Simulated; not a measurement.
# zincblende-structured AcBi

Level of theory: DFT, PBEsol, scalar-relativistic, no spin polarisation; plane waves to 600 eV with PAW datasets, 8×8×8 k-mesh, Gaussian smearing of 0.05 eV. The datasets are the program's generated set soft_2.

```xyz
2
Lattice="0.0000 3.7730 3.7730 3.7730 0.0000 3.7730 3.7730 3.7730 0.0000" Properties=species:S:1:pos:R:3 pbc="T T T"
Ac    0.0000    0.0000    0.0000
Bi    1.8865    1.8865    1.8865
```

This is a trial structure made by placing the elements on a prototype's sites, so it needn't be the stable form.

The cell above was scaled in volume, its shape and atoms being fixed by the lattice's symmetry. Energies are counted from the cell above.

Cell and atoms are those of this level's equilibrium.

```json
{"V (Å³/atom)": "51.56", "ΔE (meV/atom)": "8.5", "P (GPa)": "1.32", "gap on the mesh (eV)": "0.83"}
{"V (Å³/atom)": "52.64", "ΔE (meV/atom)": "2.0", "P (GPa)": "0.62", "gap on the mesh (eV)": "0.83"}
{"V (Å³/atom)": "53.71", "ΔE (meV/atom)": "0.0", "P (GPa)": "0.00", "gap on the mesh (eV)": "0.82"}
{"V (Å³/atom)": "54.78", "ΔE (meV/atom)": "2.0", "P (GPa)": "-0.57", "gap on the mesh (eV)": "0.81"}
{"V (Å³/atom)": "55.86", "ΔE (meV/atom)": "7.5", "P (GPa)": "-1.08", "gap on the mesh (eV)": "0.80"}
```

Task: What do the points give for the equilibrium volume, the bulk modulus and its pressure derivative (third-order Birch–Murnaghan)?

Result: V0 = 53.70 Å³/atom, B0 = 30 GPa, B0′ = 4.2.

B0·V0 = 29.7 GPa × 53.70 Å³ = 9.96 eV/atom sets the scale: near the minimum ΔE ≈ ½ B0 V0 x², with x = V/V0 − 1, and a pressure of 0.30 GPa squeezes the volume by about 1 %. At the ends of the curve: x = −4.0 % predicts 7.9 meV/atom and the run gives 8.5; x = +4.0 % predicts 8.0 meV/atom and the run gives 7.5. Compression costs more and expansion less than the parabola says, since the crystal stiffens as it shrinks; B0′ measures that.

Semilocal functionals underestimate band gaps, commonly by a third or more. Spin–orbit coupling, which matters for such heavy elements, is left out.

Time and hardware: 5 of the runs behind this (PBEsol single point; inputs of 2 atoms) took 3.9 to 16 s of wall time each (median 4 s), on 4 threads (processor not recorded). The program was a development build.
